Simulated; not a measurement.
Ce:
```yaml
crystal:
  lattice:
    - [0.00000, 2.28814, 2.28814]
    - [2.28814, 0.00000, 2.28814]
    - [2.28814, 2.28814, 0.00000]
  atoms:
    - { symbol: Ce, position: [0.00000, 0.00000, 0.00000] }
```

Relaxed with PBEsol. Special points in fractions of this cell's reciprocal vectors: Γ (0.000, 0.000, 0.000); X (0.500, 0.000, 0.500); U (0.625, 0.250, 0.625); K (0.375, 0.375, 0.750); L (0.500, 0.500, 0.500); W (0.500, 0.250, 0.750).

Question: List the band energies nearest the Fermi level at these points for DFT-PBEsol with PAW potentials.

Answer: In eV from the Fermi level; about four levels below and three above (degenerate sets whole), none deeper than 8.9 eV; points with the same levels are listed once.

```csv
k,below,above
Γ,-2.62 -0.32,0.40 0.40 0.40
X,-3.32 -2.66,0.54 0.69 0.69
U,-2.47 -0.50,0.49 0.65 0.66
L,-2.26 -0.22,0.48 0.48 0.87
W,-1.36 -0.01 -0.01,0.18 0.78 0.78
```

Space group Fm-3m (fcc (Cu type)). The PBEsol relaxation kept the symmetry of its start. The workflow began spin-polarised and lost its moments. The volume lies over 15 % below that of the usual cell of this phase: another minimum, or an error of the functional. The 4f shell is in the valence. No Hubbard U is applied. Spin–orbit coupling is left out wherever it is not named.

Potentials: the later of the program's two PAW sets.
